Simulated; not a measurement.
With LDA in a plane-wave PAW code, AlN in the hexagonal phase (P6_3mc; Al on 2a, Al on 2b, N on 2a, N on 2b) relaxes to a = 3.078 Å, c = 9.968 Å. Al on 2a has 4 nearest neighbours from 1.88 Å (tetrahedral); Al on 2b has 4 nearest neighbours from 1.88 Å (tetrahedral); N on 2a has 4 nearest neighbours from 1.88 Å (tetrahedral); N on 2b has 4 nearest neighbours from 1.88 Å (tetrahedral). Its formation energy from the elements is -1.66 eV/atom, with no fitted shifts.

The Kohn–Sham gap is 3.97 eV (indirect). The valence maximum lies at Γ and the conduction minimum at M (3 equivalent valleys). The electron mass is 0.40, 0.43, 0.51 mₑ (principal values). The hole mass is 0.25, 4.5, 4.5 mₑ (principal values).

An equation-of-state fit gives a bulk modulus of 210 GPa. The relaxed-ion elastic constants in GPa are C11 = 393, C12 = 149, C13 = 96.7, C33 = 421, C44 = 110. The elastic constants imply a Debye temperature near 932 K. Perturbation theory gives ε∞ = 4.48 (xx = yy), 4.60 (zz). Letting the ions move raises it to ε0 = 8.22 (xx = yy), 8.90 (zz). Born charges are Al +2.53 to +2.59, N -2.56 e. The phonon dispersion is stable (no imaginary branch). Without the LO–TO term the highest mode at Γ lies at 843 cm⁻¹.

A made-up cell: these elements were put on the sites of a structure type. Its sites differ from those of the usual phase in this space group: another stacking or structure type. The LDA relaxation kept the symmetry of its start. The references are the lowest solids computed at this level, not always the standard phases (solids in place of the gases).

Potentials: the later of the program's two PAW sets.
